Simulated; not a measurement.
## Pm: computed property card

Pm:
```
Pm
1.0
    3.26214     0.00000     0.00000
    0.00000     3.26214     0.00000
    0.00000     0.00000     3.26214
Pm
1
Direct
  0.00000   0.00000   0.00000
```
Starting moments (μB, in the order of the atoms Pm): 5.1.

Space group Pm-3m (No. 221), simple cubic; conventional cell a = b = c = 3.262 Å, α = β = γ = 90.00°.

Method: r²SCAN in a plane-wave PAW code. Structure relaxed to zero pressure with the same functional. Other levels are named where they apply.

### Cell and energy

```json
{
 "volume_per_atom": "34.71 Å³",
 "density": "6.93 g/cm³"
}
```

### Electronic structure

```json
{
  "electronic_character": "metallic (no gap)",
  "Density of states at the Fermi level": "2.6 states/eV per atom (mean over ±0.08 eV)"
}
```

### Magnetism

```json
{
 "magnetic_order": "ferromagnetic",
 "net_moment": "5.13 μB per atom"
}
```

### Mechanics

```json
{
 "Bulk modulus (Birch–Murnaghan fit)": "23.4 GPa",
 "Pressure derivative B′": "4.2"
}
```

A made-up cell: these elements were put on the sites of a structure type; neither database checked (COD, Materials Project) lists it. It is not the phase usual at ambient conditions (space group No. 194). The r²SCAN relaxation kept the symmetry of its start; whether a distortion lowers the energy is not shown. Magnetic state: ferromagnetic, the only order run, not a proven ground state. The cell computed holds one magnetic atom, so no antiferromagnetic order was within reach. Caveat: open 4f shells can settle in a state that is not the lowest. Other orbital occupations within this spin state were not tried. No Hubbard U is applied. Scalar-relativistic: spin–orbit coupling is off unless named, which matters more the heavier the elements.

Potentials: the later of the program's two PAW sets.
